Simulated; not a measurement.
One crystal and one scan (energy against volume) at two levels, r2SCAN (plane waves to 500 eV, PAW, scalar-relativistic) and PBE (plane waves to 420 eV, PAW, scalar-relativistic), each from its own relaxed cell and on its own mesh. The cell shown is that of r2SCAN.

hypothetical SnSe2 (rutile)

```xyz
6
Lattice="6.4817 0.0000 0.0000 0.0000 6.4817 0.0000 0.0000 0.0000 3.9726" Properties=species:S:1:pos:R:3 pbc="T T T"
Sn     0.0000     0.0000     0.0000
Sn     3.2408     3.2408     1.9863
Se     1.9891     1.9891     0.0000
Se     5.2299     1.2517     1.9863
Se     1.2517     5.2299     1.9863
Se     4.4926     4.4926     0.0000
```

The volume is varied about the relaxed value V₀ at fixed cell shape. The atoms relax within the cell's symmetry.

The energy includes the smearing's −TS. SnSe2 was placed on the rutile prototype; in this space group it isn't among the measured cells at hand, so it is a hypothetical phase, unless it forms under other conditions; the measured ambient cells at hand have space group No. 164. SnSe2 was relaxed with its symmetry unable to fall. With the shape held, the modulus is that of even scaling; a crystal free to change shape is softer. Percentages come from the unrounded values. Both scans cover V/V₀ from 0.840 to 1.160.

Results of r2SCAN:

Lattice constant a (Å): 6.482
Lattice constant c (Å): 3.973
Relaxed volume (Å³/atom): 27.82
Pressure at the smallest volume (GPa): 14.6
Energy cost of the largest compression (meV/atom): 171
Energy cost of the largest expansion (meV/atom): 89
Bulk modulus at fixed cell shape B₀ (third-order Birch-Murnaghan fit) (GPa): 54.0
Pressure for 5 % compression (fit) (GPa): 3.2

Q: What does PBE give for the same quantities?

A: 
```tsv
quantity	PBE	r2SCAN − PBE
Lattice constant a (Å)	6.564	-0.082 (-1.2 %)
Lattice constant c (Å)	4.025	-0.052 (-1.3 %)
Relaxed volume (Å³/atom)	28.90	-1.08 (-3.8 %)
Pressure at the smallest volume (GPa)	12.4	+2.2 (+18 %)
Energy cost of the largest compression (meV/atom)	150	+21 (+14 %)
Energy cost of the largest expansion (meV/atom)	77	+12 (+15 %)
Bulk modulus at fixed cell shape B₀ (third-order Birch-Murnaghan fit) (GPa)	45.4	+8.6 (+19 %)
Pressure for 5 % compression (fit) (GPa)	2.7	+0.5 (+19 %)
```

r2SCAN gives the higher value for: pressure at the smallest volume; energy cost of the largest compression; energy cost of the largest expansion; bulk modulus at fixed cell shape B₀; pressure for 5 % compression. r2SCAN gives the lower value for: lattice constant a; lattice constant c; relaxed volume. (r2SCAN) At this level the bands of SnSe2 touch or barely overlap. (PBE) At this level the bands of SnSe2 touch or barely overlap. Neither level is exact: the differences show how much the result hangs on the functional.

(Under strain, the slope of the energy per volume gives the stress and its curvature an elastic modulus.)
